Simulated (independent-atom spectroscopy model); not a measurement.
k-ratios are calculated against notional pure-element standards by Monte Carlo with 8000 tracks; absorption is included, secondary fluorescence is not, and H to Be give no line.

Question: At 15 keV and take-off angle 40° a compound of density 5.462 g/cm³ gives the k-ratios Y Lα 0.564, Ge Lα 0.275. It holds only these elements. What is its simplest formula?

Answer: The composition follows by iterating the matrix correction: Y₅Ge₃, with mass fractions Y 67.1 %, Ge 32.9 %. The matrix corrections, mass fraction over k-ratio, are Y 1.19, Ge 1.20; the escaping fractions of the generated X-rays are Y 0.69, Ge 0.59.

Run: 0.88 s of CPU time on 1 thread of Intel(R) Xeon(R) Processor @ 2.60GHz (shared host), peak memory 0.87 GiB. The time includes the standards where they had not yet been cached.
